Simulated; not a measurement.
Al2ZnSe4 in space group I-4 (No. 82; Al on 2d, Al on 2b, Zn on 2a, Se on 8g), PBEsol in a plane-wave PAW code, all energies at zero smearing, with the estimated change up to a 700 eV cutoff added, with one set of potentials and settings (totals compare only within such a set). Cell of 7 atoms (2 Al, 1 Zn, 4 Se): -26032.402 eV.

```
element                reference phase  E (eV/atom)
-------  -----------------------------  -----------
Al          Fm-3m, 1 atoms in the cell    -524.5507
Zn       P6_3/mmc, 2 atoms in the cell   -3280.9077
Se         P3_121, 3 atoms in the cell   -5424.2079
```

Formation energy per atom, worked out: (-26032.402 − 2×(-524.5507) − 1×(-3280.9077) − 4×(-5424.2079))/7 = -0.794 eV/atom (-77 kJ per mol of atoms), at 0 K, without zero-point energy or fitted corrections.

The first step of the workflow began from a Materials Project structure, measured or hypothetical; the Crystallography Open Database files this formula in space group No. 82, but the cells were not matched. Whether it is the stable phase at ambient conditions was not checked. Symmetry was held in the PBEsol relaxation; its stability against distortions is not shown here. The references are the lowest solids computed at this level, not always the standard phases.

Potentials: the later of the program's two PAW sets.
